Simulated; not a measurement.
TiPbO$_{3}$:
```yaml
crystal:
  lattice:
    - [3.85469, 0.00000, 0.00000]
    - [0.00000, 3.85469, 0.00000]
    - [0.00000, 0.00000, 4.05338]
  atoms:
    - { symbol: Ti, position: [0.50000, 0.50000, 0.45566] }
    - { symbol: Pb, position: [0.00000, 0.00000, 0.98955] }
    - { symbol: O, position: [0.50000, 0.50000, 0.89420] }
    - { symbol: O, position: [0.50000, 0.00000, 0.38329] }
    - { symbol: O, position: [0.00000, 0.50000, 0.38329] }
```

Relaxed with LDA. Special points in fractions of this cell's reciprocal vectors: Γ (0.000, 0.000, 0.000); X (0.000, 0.500, 0.000); M (0.500, 0.500, 0.000); Z (0.000, 0.000, 0.500); R (0.000, 0.500, 0.500); A (0.500, 0.500, 0.500).

**Question.** List the band energies nearest the valence-band maximum at these points for LDA (plane waves, PAW).

**Answer.** In eV from the valence-band maximum; about four levels below and three above (degenerate sets whole), none deeper than 8.9 eV; points with the same levels are listed once.

```
k                          below                above
-  -----------------------------  -------------------
Γ        -2.06 -1.75 -1.57 -1.57       1.57 2.55 2.55
X         -2.29 -2.15 -1.71 0.00       2.65 2.91 3.25
M  -3.06 -3.06 -2.22 -1.78 -0.66       3.27 3.36 3.36
Z        -2.23 -1.37 -1.37 -0.36  1.56 2.65 3.57 3.57
R        -3.18 -2.14 -1.22 -0.87       3.05 3.60 3.75
A        -4.35 -0.82 -0.82 -0.70       3.44 3.44 3.72
```

Space group P4mm. The LDA relaxation kept the symmetry of its start; phonons on a q-mesh show no instability. No spin polarisation was allowed. Scalar-relativistic: spin–orbit coupling is off unless named, which matters more the heavier the elements.

Potentials: the later of the program's two PAW sets.
